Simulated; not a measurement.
YGe2 in space group P4/mmm (No. 123; Ge on 2f, Y on 1b) at seven volumes, PBE (plane waves, PAW), shape and atoms relaxed at each. One row is withheld.

```csv
V (Å³/atom),P (GPa)
21.422,7.66
22.128,4.74
22.834,2.19
23.540,0.00
24.247,?
24.953,-3.41
25.659,-4.68
```

Task: Fit the shown pressures and predict the withheld one.

Result: P = (3/2)B₀(x^(7/2) − x^(5/2))[1 + (3/4)(B′ − 4)(x − 1)] with x = (V₀/V)^(2/3). Least squares on the six rows gives V₀ = 23.548 Å³/atom, B₀ = 66.1 GPa, B′ = 4.34. At V = 24.247, x = 0.9807 and P = -1.81 GPa. The run itself gave -1.86 GPa.

The cell is a constructed one: the Al2Cu type (I4/mcm) filled with these elements, which relaxed to P4/mmm within a small tolerance; neither database checked (COD, Materials Project) lists it. Whether it is the stable phase at ambient conditions was not checked. Whether a distortion that breaks the I4/mcm symmetry of the start lowers the energy is not shown. No spin polarisation was allowed.

Potentials: the later of the program's two PAW sets.
